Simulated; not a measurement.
An unnamed-code run. Input:

Unnamed-code input:
```yaml
crystal:
  lattice:
    - [0.0, 2.3203643771, 2.3203643771]
    - [2.3203643771, 0.0, 2.3203643771]
    - [2.3203643771, 2.3203643771, 0.0]
  atoms:
    - { symbol: Hf, position: [0.0, 0.0, 0.0] }
    - { symbol: C, position: [0.5, 0.5, 0.5] }
kpoints:
  mp_grid: { grid: [15, 15, 15] }
hamiltonian:
  xc: r2scan
  pseudopotentials: { kind: paw }
scf:
  occupations: { method: gaussian, width: 0.05 }
relax:
  f_tol: 0.01
  max_steps: 60
  cell: { stress_tol: 0.015 }
output: { eigenvalues: true }
```

Output (shortened):

```
Relaxation: its limit of steps is 60 (relax.max_steps)
Pseudopotentials: kind: paw
Pseudopotential: Hf, paw, valence charge 26
Pseudopotential: C, paw, valence charge 4
Functional definition: r2SCAN
Crystal: 2 atoms, lattice volume = 24.986 Å³
Basis set: ecut = 500 eV, 609 PW (Γ), exchange–correlation on 96×96×96 points (64 copies of the dense FFT grid, shifted against one another)
Bands: 19, of which v1, the nominal top of the filled ones, is band 15 counted from 1 (14 counted from 0)
Symmetry: 48 space group operations
Space group: Fm-3m (ITA 225), of the structure as read, at distance tolerance 2.9e-5 Å
k-points: 120 of 3375
PAW frozen core: Hf, regenerated for the run's functional
PAW frozen core: C, regenerated for the run's functional
Initial wavefunctions: pseudopotential atomic-orbital guess
Eigensolver: davidson
Functional: x = r2scan, c = r2scan; τ floored in thin density (d = 2e-4 eV/Å³)
SCF iter   1: F=—  HF=-15986.869846 eV  |F-HF|=—  |Δ(HF+E_count)|=         —  Δρ=9.52e-3  dr2=1.57e-2  dr2_τ=1.39e-1  ethr=1.77e-3  ⟨swp⟩=4.8  Hψ=9212  notcnv=0
all-band conjugate gradients solve this SCF's bands
preconditioner: auto → Kerker (q_TF=auto, 2.813 Å⁻¹)
SCF iter   2: F=—  HF=-15986.900483 eV  |F-HF|=—  |Δ(HF+E_count)|=   3.06e-2  Δρ=6.27e-3  dr2=1.08e-2  dr2_τ=8.44e-4  ethr=5.22e-5  ⟨swp⟩=2.0  Hψ=5517  notcnv=0  defer=3
SCF iter   3: F=—  HF=-15986.899558 eV  |F-HF|=—  |Δ(HF+E_count)|=   9.25e-4  Δρ=4.34e-3  dr2=4.09e-3  dr2_τ=2.00e-4  ethr=3.61e-5  ⟨swp⟩=2.0  Hψ=3388  notcnv=0  defer=3
SCF iter   4: F=—  HF=-15986.900165 eV  |F-HF|=—  |Δ(HF+E_count)|=   6.08e-4  Δρ=7.68e-4  dr2=9.55e-5  dr2_τ=6.23e-6  ethr=1.36e-5  ⟨swp⟩=2.0  Hψ=3030  notcnv=0  defer=3
SCF iter   5: F=—  HF=-15986.900245 eV  |F-HF|=—  |Δ(HF+E_count)|=   7.98e-5  Δρ=3.64e-4  dr2=4.30e-5  dr2_τ=3.42e-6  ethr=3.18e-7  ⟨swp⟩=2.0  Hψ=3228  notcnv=0  defer=3
SCF iter   6: F=—  HF=-15986.900259 eV  |F-HF|=—  |Δ(HF+E_count)|=   1.38e-5  Δρ=9.57e-5  dr2=1.66e-6  dr2_τ=8.31e-8  ethr=1.43e-7  ⟨swp⟩=2.0  Hψ=3281  notcnv=0  defer=3
SCF iter   7: F=-15986.900263 eV  HF=-15986.900263 eV  |F-HF|=1.41e-7  |Δ(HF+E_count)|=   3.70e-6  Δρ=2.03e-5  dr2=8.12e-8  dr2_τ=3.00e-9  ethr=3.33e-10  ⟨swp⟩=4.3  Hψ=11839  notcnv=0
SCF 1 converged in 7 iterations: F = -15986.900263 eV  dr2 = 8.12e-8
relax step   1: F+E_penalty+E_count = -15986.90026283 eV  Δ(F+E_penalty+E_count) = +0.000e0 eV  max|allowed force component| = 0.0 eV/Å  Δτ_max = 0.0000 Å  P = -0.011 GPa  Ω = 24.986 Å³  (7 SCF iters, dr2 threshold 1.00e-7 eV, accepted)
Crystal: 2 atoms, lattice volume = 24.986 Å³
Initial density: handed on by an earlier stage of this run
Initial wavefunctions: pseudopotential atomic-orbital guess (no wavefunctions were taken with the density)
iter 1 solved again at ethr=9.69e-9 eV; its pass at ethr=3.10e-3 eV (dr2=2.91e-6 eV) is discarded
SCF iter   1: F=—  HF=-15986.900263 eV  |F-HF|=—  |Δ(HF+E_count)|=         —  Δρ=2.03e-5  dr2=8.07e-8  dr2_τ=2.97e-9  ethr=9.69e-9  ⟨swp⟩=3.3  Hψ=16343  notcnv=0
preconditioner: auto → Kerker (q_TF=auto, 2.813 Å⁻¹)
SCF iter   2: F=—  HF=-15986.900263 eV  |F-HF|=—  |Δ(HF+E_count)|=   7.87e-8  Δρ=1.45e-5  dr2=4.47e-8  dr2_τ=1.27e-9  ethr=2.69e-10  ⟨swp⟩=2.0  Hψ=3861  notcnv=0
SCF iter   3: F=—  HF=-15986.900263 eV  |F-HF|=—  |Δ(HF+E_count)|=   8.46e-8  Δρ=8.13e-6  dr2=1.40e-8  dr2_τ=4.02e-10  ethr=1.49e-10  ⟨swp⟩=2.0  Hψ=3872  notcnv=0
SCF iter   4: F=—  HF=-15986.900263 eV  |F-HF|=—  |Δ(HF+E_count)|=   3.31e-8  Δρ=1.83e-6  dr2=5.54e-10  dr2_τ=3.09e-11  ethr=4.68e-11  ⟨swp⟩=2.0  Hψ=4080  notcnv=0
SCF iter   5: F=—  HF=-15986.900263 eV  |F-HF|=—  |Δ(HF+E_count)|=  6.51e-10  Δρ=5.61e-7  dr2=4.86e-11  dr2_τ=5.61e-12  ethr=1.85e-12  ⟨swp⟩=2.0  Hψ=4074  notcnv=0
SCF iter   6: F=—  HF=-15986.900263 eV  |F-HF|=—  |Δ(HF+E_count)|=  1.64e-11  Δρ=1.86e-7  dr2=5.96e-12  dr2_τ=2.67e-12  ethr=1.00e-12  ⟨swp⟩=3.0  Hψ=4146  notcnv=0
SCF iter   7: F=-15986.900263 eV  HF=-15986.900263 eV  |F-HF|=5.46e-12  |Δ(HF+E_count)|=  9.09e-12  Δρ=4.46e-8  dr2=5.98e-13  dr2_τ=8.44e-14  ethr=1.00e-12  ⟨swp⟩=5.3  Hψ=9605  notcnv=0
SCF 2 converged in 7 iterations: F = -15986.900263 eV  dr2 = 5.98e-13
relax step   2: F+E_penalty+E_count = -15986.90026289 eV  Δ(F+E_penalty+E_count) = -6.066e-8 eV  max|allowed force component| = 0.0 eV/Å  Δτ_max = 0.0000 Å  P = -0.011 GPa  Ω = 24.986 Å³  stress off target by 1.10e-2 GPa  SCF on the basis re-selected at this cell (its energy is not comparable with the rows above)  (7 SCF iters)
basis re-selected at this cell: Δ(F+E_penalty+E_count) = -6.066e-8 eV, ΔP =  0.000 GPa vs the last step
the relaxation is at rest under the 48 symmetry operations that the run kept from its start: a minimum is not shown …
SCF converged after 7 iterations
Free energy (F): -15986.900263 eV
Harris-Foulkes:  -15986.900263 eV  (|F-HF|=5.46e-12)
Internal energy: -15986.899583 eV  (E = F + TS)
E sigma→0 (E₀):  -15986.899923 eV
Entropy (-TS):   -0.000680 eV (-0.340 meV/atom)
Fermi energy:    20.208846 eV
--- Per-component energies (eV) ---
  E_band       = 98.168745
  E_kinetic    = 512.502004
  E_local      = -4973.761948  (includes V_loc(G=0)·N_el)
  E_nonlocal   = -1221.565477
  E_hartree    = 2354.473362
  E_xc         = -331.927423
  E_vxc        = -359.878180  (∫ρ·V_xc dr)
  E_paw        = -7052.961082  (= ΣΔE_a)
  E_vpaw       = 1414.301860  (= ΣTr[D̂ρ^β])
  E_aug_tail   = 0.000003  (compensation charges beyond the density's cutoff)
  E_vtau       = 17.623726  (kinetic-family band-sum trace: ∫τ·v_τ [+ j·A + Jᵃ·Aᵃ] dr)
  E_ewald      = -5273.955770
  E_core_change = 0.296748  (= ΣΔE_core)
  E_smearing   = -0.000680  (= −TS)
  E_closure    = 0.000000  (closes the sum)
  Σ components = -15986.900263   (vs F -15986.900263, Δ=0.00e0)
  [band-id]    e_kinetic+e_local+e_nonlocal+2·e_hartree+e_vxc+e_vpaw+e_augmentation_tail+e_vtau = 98.168713   (vs E_band 98.168745, Δ=-3.23e-5)
--- Forces (eV/Å), atoms counted from 1 ---
  atom   1  Hf     0.00000000     0.00000000     0.00000000
  atom   2  C      0.00000000     0.00000000     0.00000000
  max |Σ_I F_I| component: 0.0 eV/Å
--- Stress (GPa, compression-positive) ---
       -0.010987       0.000000       0.000000
        0.000000      -0.010987       0.000000
        0.000000       0.000000      -0.010987
  P = ⅓ Tr σ = -0.0110 GPa (-0.110 kbar)
  The stress holds the Pulay correction. Without it, at fixed plane waves, as pw.x and ABINIT print it: P = -0.0340 GPa
  The stress includes an estimate of the error left by incomplete SCF convergence (largest component 0.0000 GPa).
--- Band table (eV; the first three rows and the last of 120) ---
  k-point 0: bands = ["-42.7024", "-10.4849", "-10.4849", "-10.4849", "7.1253", "8.8741", "8.8741", "8.8741", "8.8760", "8.9653", "8.9653", "8.9653", "21.2646", "21.2646", "21.2646", "21.8084", "21.8084", "21.8084", "23.7476"]
  k-point 1: bands = ["-42.7005", "-10.5176", "-10.4878", "-10.4878", "7.2375", "8.8761", "8.8770", "8.8770", "8.8780", "8.9628", "8.9628", "8.9654", "20.4544", "20.6809", "20.6809", "22.0435", "22.0435", "22.3328", "24.3360"]
  k-point 2: bands = ["-42.6952", "-10.6091", "-10.4962", "-10.4962", "7.5597", "8.8815", "8.8852", "8.8852", "8.8883", "8.9557", "8.9557", "8.9658", "19.2591", "19.7670", "19.7670", "22.4333", "22.4333", "22.8057", "25.5668"]
  k-point 119: bands = ["-42.6442", "-10.9291", "-10.9033", "-10.7281", "8.7987", "8.9029", "8.9117", "8.9139", "8.9336", "8.9385", "8.9386", "9.9133", "16.8512", "17.3295", "17.5457", "23.7965", "24.5297", "27.2782", "27.8570"]
  band table: 19 of 19 bands, residual norms ≤ 1.0e-3 eV
--- Relaxed structure (1 steps of the walk, 1 accepted, 1 SCFs on fresh bases) ---
  F+E_penalty+E_count = -15986.90026289 eV   max|allowed force component| = 0.0 eV/Å   (the final SCF, on the basis selected at the relaxed cell)
to start a new deck from the relaxed geometry:
  cell:  # Å, volume = 24.9861 Å³
    - [0.0, 2.3203643771, 2.3203643771]
    - [2.3203643771, 0.0, 2.3203643771]
    - [2.3203643771, 2.3203643771, 0.0]
  atoms:
    - { symbol: Hf, position: [0.0, 0.0, 0.0] }
    - { symbol: C, position: [0.5, 0.5, 0.5] }
```

Cost: roughly 9 core-seconds on shared cores.

The cell was relaxed with r²SCAN under the symmetry of its start. The run is not spin-polarised. Scalar-relativistic: spin–orbit coupling is off unless named, which matters more the heavier the elements.

Potentials: the later of the program's two PAW sets.

The unnamed code is a plane-wave DFT program.
